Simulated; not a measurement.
In DFT-PBE with PAW potentials, LaCuO$_{2}$ in the trigonal phase (R-3m; La on 3b, Cu on 3a, O on 6c) relaxes to a = 3.866 Å, c = 17.033 Å. La has 6 nearest neighbours from 2.46 Å (octahedral); Cu has 2 nearest neighbours from 1.81 Å (linear). Against the elements it lies at -2300 meV/atom, with no fitted shifts.

The Kohn–Sham gap is 2.49 eV (smallest direct gap 2.51 eV). The valence maximum lies at T and the conduction minimum at L (3 equivalent valleys). The electron mass is 0.42, 1.3, 1.7 mₑ (principal values).

An equation-of-state fit gives a bulk modulus of 98.8 GPa.

The workflow started from a Materials Project entry (that database holds measured and hypothetical structures alike); the Crystallography Open Database files this formula in space group No. 166, but the cells were not matched. Whether it is the stable phase at ambient conditions was not checked. The cell was relaxed with PBE under the symmetry of its start; whether a distortion lowers the energy is not shown. The run is not spin-polarised. No Hubbard U is applied. The references are the lowest solids computed at this level, not always the standard phases (solids in place of the gases). Scalar-relativistic: spin–orbit coupling is off unless named, which matters more the heavier the elements.

Potentials: the later of the program's two PAW sets.
